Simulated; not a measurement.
CeSi3Os:
```yaml
crystal:
  lattice:
    - [-2.10533, 2.10533, 4.99319]
    - [2.10533, -2.10533, 4.99319]
    - [2.10533, 2.10533, -4.99319]
  atoms:
    - { symbol: Ce, position: [0.99678, 0.99678, 0.00000] }
    - { symbol: Si, position: [0.42358, 0.42358, 0.00000] }
    - { symbol: Si, position: [0.26546, 0.76546, 0.50000] }
    - { symbol: Si, position: [0.76546, 0.26546, 0.50000] }
    - { symbol: Os, position: [0.65772, 0.65772, 0.00000] }
```

Relaxed with r²SCAN. Special points in fractions of this cell's reciprocal vectors: Γ (0.000, 0.000, 0.000); X (0.000, 0.000, 0.500); P (0.250, 0.250, 0.250); N (0.000, 0.500, 0.000); M (0.500, 0.500, -0.500); S (0.294, 0.706, -0.294); S0 (-0.294, 0.294, 0.294); R (-0.089, 0.089, 0.500); G (0.500, 0.500, -0.089).

List the band energies nearest the Fermi level at these points for r²SCAN (plane waves, PAW).

In eV from the Fermi level; about four levels below and three above (degenerate sets whole), none deeper than 8.9 eV; points with the same levels are listed once.

| k | below | above |
|---|---|---|
| Γ ↑ | -2.27 -2.25 -0.83 -0.83 | 0.03 0.03 1.18 1.18 |
| X ↑ | -2.39 -2.39 -1.58 -1.22 | 0.99 1.16 1.18 1.19 |
| P ↑ | -2.17 -2.05 -2.05 -1.58 | 1.12 1.12 1.18 |
| N ↑ | -2.27 -1.79 -1.31 -0.26 | 0.56 1.07 1.22 |
| M ↑ | -2.16 -2.10 -2.10 -1.99 | 0.11 0.95 0.95 |
| S ↑ | -2.22 -1.99 -0.92 -0.01 | 1.03 1.08 1.20 |
| R ↑ | -2.12 -1.79 -1.41 -1.08 | 1.00 1.14 1.18 |
| Γ ↓ | -0.88 -0.88 -0.09 -0.09 -0.04 | 0.56 0.84 0.84 |
| X ↓ | -2.44 -2.36 -1.59 -1.28 | 0.08 0.45 0.57 |
| P ↓ | -2.13 -2.08 -2.08 -1.67 | 0.07 0.46 0.58 0.58 |
| N ↓ | -1.83 -1.35 -0.39 -0.30 | 0.53 0.71 0.74 |
| M ↓ | -2.12 -2.12 -1.98 -0.01 | 0.06 0.37 0.75 0.75 |
| S ↓ | -2.04 -0.91 -0.23 -0.18 | 0.51 0.71 0.82 |
| R ↓ | -2.11 -1.83 -1.44 -1.14 | 0.07 0.47 0.58 |

Space group I4mm. The first step of the workflow began from a Materials Project structure, measured or hypothetical; the Crystallography Open Database copy checked does not list it. Whether it is the stable phase at ambient conditions was not checked. The cell was relaxed with r²SCAN under the symmetry of its start; its stability against distortions is not shown here. The run started spin-polarised and ended ferromagnetic (net moment -0.67 μB per cell, so ↓ is the majority spin); this is the only order run, not a proven ground state. The 4f shell is in the valence, and the state reached may lie above the lowest one. Other orbital occupations within this spin state were not tried. No Hubbard U is applied. Scalar-relativistic: spin–orbit coupling is off unless named, which matters more the heavier the elements.

Potentials: the later of the program's two PAW sets.
